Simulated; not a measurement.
Wires are cut from relaxed bulk GaAs (P6_3mc, not its usual structure, 22.66 Å³/atom, gap on the mesh 0.43 eV); atoms and period are relaxed, and energies count from that bulk. Caps count from half an H2 molecule.

Computed with DFT PBEsol, scalar-relativistic, plane waves, PAW.

Cutoff 420 eV, Gaussian smearing of 0.05 eV, energies at zero smearing, symmetry of each start kept, no spin polarisation.

```
                                         start atoms k mesh excess energy (eV per host atom) line energy (eV/Å) period (Å) gap on the mesh (eV) highest filled level or Fermi level under vacuum (eV)
 [001] wire, 6 host atoms a period with H caps     16   1×1×5                             0.521               0.473       6.614                  3.94                                                   6.13
 [001] wire, 8 host atoms a period with H caps     20   1×1×5                             0.493               0.601       6.563                  3.60                                                   6.00
[001] wire, 12 host atoms a period with H caps     28   1×1×5                             0.427               0.781       6.565                  3.24                                                   5.81
```

An odd mesh misses points on the zone edge, so a gap read on it can be too wide.

Each run keeps its start's symmetry and one magnetic start, so lower states can exist.

Run times: 4 timed runs behind this (PBEsol cell relaxation; inputs of 4 to 28 atoms) took 34 s to 5.3 min of wall time each, on 4 threads of various Arm Neoverse processors. Launch command of the longest: `dft run input.yaml --threads 4 --pin off --max-ram 11264MiB --backend cpu --events-out ev --progress --plain --runs-dir out`. The machines were shared, and the program was a development build.
